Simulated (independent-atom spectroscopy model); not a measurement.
CeSnRu: electron backscattering and penetration

Material: CeSnRu, density 8.7 g/cm³ (from a DFT-relaxed cell). Simulated by single-scattering Monte Carlo in a thick homogeneous target (6000 tracks per energy, so values carry statistical noise): Dirac partial-wave elastic cross sections of free atoms and continuous slowing down by the Joy-Luo formula, without straggling or secondary electrons. Tracks are followed down to 3 % of the beam energy or 100 eV, whichever is larger.

Beam tilt 30° from the normal.

| beam (keV) | backscatter coefficient | mean exit energy / beam energy | depth holding 99 % of tracks (nm) | median deposition depth (nm) | radius holding 90 % of exits (nm) |
| --- | --- | --- | --- | --- | --- |
| 2 | 0.44 | 0.72 | 36 | 9.3 | 18 |
| 5 | 0.46 | 0.74 | 130 | 34 | 65 |
| 20 | 0.45 | 0.76 | 1100 | 310 | 600 |

Run: 0.92 s of CPU time on 1 thread of Intel(R) Xeon(R) Processor @ 2.60GHz (shared host), peak memory 0.87 GiB.
